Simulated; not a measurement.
A relaxed cell of ScF$_{3}$ (P6/mmm (No. 191)), relaxed on a k-mesh at least as fine as the one used below. The numbers are results of PBEsol (plane waves to 420 eV, PAW, scalar-relativistic), not measurements. Γ-centred k-mesh 7×7×3 on the run's cell (coarser than for final values), Fermi–Dirac smearing 0.05 eV.

```
CELL_PARAMETERS angstrom
      3.80383     0.00000     0.00000
     -1.90191     3.29421     0.00000
      0.00000     0.00000     8.00698
ATOMIC_POSITIONS crystal
  F  0.00000 0.00000 0.25000
  F  0.00000 0.00000 0.75000
  F  0.33333 0.66667 0.00000
  F  0.33333 0.66667 0.50000
  F  0.66667 0.33333 0.00000
  F  0.66667 0.33333 0.50000
  Sc 0.00000 0.00000 0.00000
  Sc 0.00000 0.00000 0.50000
```

The atoms are displaced by (Å):

| atom | ux | uy | uz |
|---|---|---|---|
| F1 | 0.034 | 0.015 | -0.125 |
| F2 | -0.091 | -0.027 | -0.064 |
| F3 | 0.126 | 0.035 | -0.025 |
| F4 | 0.062 | 0.088 | 0.004 |
| F5 | 0.001 | -0.006 | -0.036 |
| F6 | 0.045 | -0.086 | -0.003 |
| Sc7 | -0.121 | 0.044 | -0.057 |
| Sc8 | 0.094 | -0.089 | 0.172 |

Q: What forces (eV/Å) and pressure result?

A: 
```csv
atom,Fx,Fy,Fz
F1,0.02,-0.04,0.76
F2,-0.07,0.13,2.72
F3,-1.71,-0.62,-0.43
F4,-0.11,-2.28,0.44
F5,0.96,0.41,-0.49
F6,0.10,2.24,0.46
Sc7,0.63,0.21,2.15
Sc8,0.19,-0.04,-5.62
```

Pressure +5.6 GPa.

Q: Estimate the energy cost of the displacement in the harmonic approximation and compare with the calculation.

A: For a harmonic well ΔE = −½ Σ F·u = 1.004 eV a cell, or 125 meV/atom. The calculated energy relative to the undisplaced cell is +120 meV/atom, so the harmonic estimate holds well.

The undisplaced cell is probably no minimum: from this displacement the run went on to P-3m1 (No. 164), 44 meV/atom below it.

No spin polarisation in the result.

The first start was generated by placing the elements on the sites of a structure type. A measured structure of ScF3 has the same space group, P6/mmm (No. 191); the sites were not compared with it.
